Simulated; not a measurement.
NbB₂:
```
NbB2
1.0
    3.10779     0.00000     0.00000
   -1.55390     2.69143     0.00000
    0.00000     0.00000     3.32934
B Nb
2 1
Direct
  0.33333   0.66667   0.50000
  0.66667   0.33333   0.50000
  0.00000   0.00000   0.00000
```

This is the PBE-relaxed structure.

Task: All from the unnamed program at the PBE level (PAW), unless another level is named. Estimate the electronic character.

Result: metallic (no gap).

Task: Give the formation energy from the elements (no fitted shifts).

Result: -0.73 eV/atom.

Task: Predict the density of states at the Fermi level.

Result: 0.35 states/eV per atom (mean over ±0.08 eV).

Space group P6/mmm. The workflow started from an entry of the Crystallography Open Database (COD). Whether it is the stable phase at ambient conditions was not checked. The PBE relaxation kept the symmetry of its start; whether a distortion lowers the energy is not shown. The run is not spin-polarised. The references are the lowest solids computed at this level, not always the standard phases. Spin–orbit coupling is left out wherever it is not named.

Potentials: the later of the program's two PAW sets.
